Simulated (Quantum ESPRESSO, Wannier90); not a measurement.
# Wannier functions of WSe2 monolayer

```xyz
3
Lattice="3.3199 0.0000 0.0000 -1.6600 2.8751 0.0000 0.0000 0.0000 17.3244" Properties=species:S:1:pos:R:3 pbc="T T F"
W     -1.6600     0.9584     0.0000
Se     1.6600    -0.9584    -1.6622
Se     1.6600    -0.9584     1.6622
```

Structure: Materials Project mp-1821, symmetrised, not relaxed again. Level: PBEsol, no spin polarisation, no spin-orbit coupling; pw.x of Quantum ESPRESSO at 69 Ry with PseudoDojo potentials, 12×12×1 k-points, Wannier90. Density: 12×12×1 mesh, cold smearing 0.01 Ry. The layer is cut from the bulk entry, unrelaxed, and repeats every 17.3 Å along c. Spin-orbit coupling is left out although heavy elements are present.

A tight-binding model is made by disentanglement and projection with no localisation steps (num_iter = 0), so the 11 orbitals stay atom-like: hydrogen-like W: d; Se: p, axes along x, y, z; frozen window up to 3.01 eV relative to the valence-band maximum. It follows pw.x to 1.3 meV rms for states up to 2.5 eV relative to the valence-band maximum. Matrix elements depend on this choice of orbitals and windows.

The 45 largest hoppings ⟨m,0|H|n,R⟩ between different sites (one of each Hermitian pair; signs follow the real orbitals' lobes; the list may end inside a set of equal values):

```tsv
m	n	R	distance of the centres (Å)	t (eV)
Se2 py	W1 dyz	1 0 0	2.46	-1.534
Se3 py	W1 dyz	1 0 0	2.46	1.534
Se3 pz	Se2 pz	0 0 0	3.52	1.231
Se2 pz	W1 dyz	1 0 0	2.58	-1.035
Se3 pz	W1 dyz	1 0 0	2.58	-1.035
Se2 px	Se2 px	1 0 0	3.32	1.022
Se3 px	Se3 px	1 0 0	3.32	1.022
Se2 px	W1 dxz	1 -1 0	2.48	-1.009
Se3 px	W1 dxz	1 -1 0	2.48	1.009
W1 dxz	Se2 px	0 1 0	2.48	-1.009
W1 dxz	Se3 px	0 1 0	2.48	1.009
Se2 px	W1 dxy	1 0 0	2.43	0.988
Se3 px	W1 dxy	1 0 0	2.43	0.988
W1 dyz	Se2 px	0 1 0	2.50	-0.909
W1 dyz	Se3 px	0 1 0	2.50	0.909
W1 dxz	Se2 py	0 1 0	2.50	-0.909
W1 dxz	Se3 py	0 1 0	2.50	0.909
Se2 px	W1 dyz	1 -1 0	2.50	0.909
Se2 py	W1 dxz	1 -1 0	2.50	0.909
Se3 px	W1 dyz	1 -1 0	2.50	-0.909
Se3 py	W1 dxz	1 -1 0	2.50	-0.909
W1 dxz	Se2 pz	0 1 0	2.59	0.896
W1 dxz	Se3 pz	0 1 0	2.59	0.896
Se2 pz	W1 dxz	1 -1 0	2.59	-0.896
Se3 pz	W1 dxz	1 -1 0	2.59	-0.896
W1 dx2-y2	Se2 py	0 1 0	2.47	0.862
W1 dx2-y2	Se3 py	0 1 0	2.47	0.862
Se2 py	W1 dx2-y2	1 -1 0	2.47	0.862
Se3 py	W1 dx2-y2	1 -1 0	2.47	0.862
Se2 py	Se2 py	0 1 0	3.32	0.743
Se3 py	Se3 py	0 1 0	3.32	0.743
Se2 py	Se2 py	1 1 0	3.32	0.743
Se3 py	Se3 py	1 1 0	3.32	0.743
Se2 py	W1 dz2	1 0 0	2.48	-0.671
Se3 py	W1 dz2	1 0 0	2.48	-0.671
Se2 pz	W1 dx2-y2	1 0 0	2.69	0.663
Se3 pz	W1 dx2-y2	1 0 0	2.69	-0.663
W1 dz2	Se2 pz	0 1 0	2.60	0.628
W1 dz2	Se3 pz	0 1 0	2.60	-0.628
Se2 pz	W1 dz2	1 0 0	2.60	0.628
Se3 pz	W1 dz2	1 0 0	2.60	-0.628
Se2 pz	W1 dz2	1 -1 0	2.60	0.628
Se3 pz	W1 dz2	1 -1 0	2.60	-0.628
W1 dx2-y2	W1 dx2-y2	1 0 0	3.32	-0.619
Se2 px	W1 dxy	1 -1 0	2.54	0.609
```
